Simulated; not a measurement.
# From formation energies to a reaction energy: GaRe2Sb3

All numbers below come from DFT PBE, scalar-relativistic, plane waves, PAW. All cells share a 420 eV cutoff and Γ-centred k meshes spaced at most about 0.3 Å⁻¹ (about 0.25 or finer for metals, 2π included). No spin polarisation.

Formation energies are uncorrected and refer to the elements' standard structures at the same level.

Temperature and zero-point effects are left out. These runs have no spin–orbit coupling, which can matter for Re and Sb.

A trial structure of GaRe2Sb3 (reached from: Ba2ClF3 type (P-3m1); relaxed: space group P-3m1 (No. 164), a = 4.558 Å, c = 7.380 Å) has a formation energy of 0.511 eV/atom. At its composition the lowest mixture among the elements and 4 reference phases computed alike (others may be missing) consists of these:

```json
{"phase": "Re (solid)", "source": "element", "ΔE_f (eV/atom)": "-0.002"}
{"phase": "Sb (solid)", "source": "element", "ΔE_f (eV/atom)": "-0.002"}
{"phase": "GaSb (F-43m)", "source": "Materials Project", "ΔE_f (eV/atom)": "-0.166"}
```

The lowest database cells of Re (-0.002) and Sb (-0.002) lie slightly below the reference, hence the non-zero entries.

**Question.** Write the balanced decomposition and find its energy per atom, per formula unit and per mole of formula units.

**Answer.** Balancing Ga, Re and Sb gives GaRe2Sb3 → 2 Re + 2 Sb + GaSb. The left side holds 6 atoms, and the products take 2/6 (Re), 2/6 (Sb) and 2/6 (GaSb) of them. The mixture therefore lies at 2/6 × (-0.002) + 2/6 × (-0.002) + 2/6 × (-0.166) = -0.057 eV/atom. The reaction energy is -0.057 − (0.511) = -0.568 eV/atom. Times 6 atoms that is -3.408 eV per GaRe2Sb3, and times 96.485 it is -329 kJ per mole of GaRe2Sb3. Decomposition is downhill, so the trial structure is unstable against this mixture.
